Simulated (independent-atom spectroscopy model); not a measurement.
Simulated for a thin specimen: atoms × partial cross section (first Born approximation, Dirac-Hartree-Slater continuum), single scattering, no white lines or giant resonances. Listed are K, p, d and f edges from 35 to 3200 eV; where a pair is split by more than 0.35 of the window only the lower edge is given, and overlap of windows is ignored. Conditions: 100 keV beam, collection semi-angle 20 mrad, window 100 eV.

Problem. Which composition gives this spectrum?

```
edge (eV)  relative intensity
       49               100.0
      399                13.7
     1303               0.083
```

In this model the signal per atom, relative to the largest, is 1.00 for the peak at 49, 0.0458 for the peak at 399.

A. MgSc₅
B. Mg₂Sc
C. MgSc₂
D. MgSc₃

Solution. D. Assignments: 49 Mg L2,3, 399 Sc L2,3, 1303 Mg K. Intensity over signal per atom gives Mg 100.0/1.00 ≈ 100, Sc 13.7/0.0458 ≈ 300, in the ratio 1 : 3.
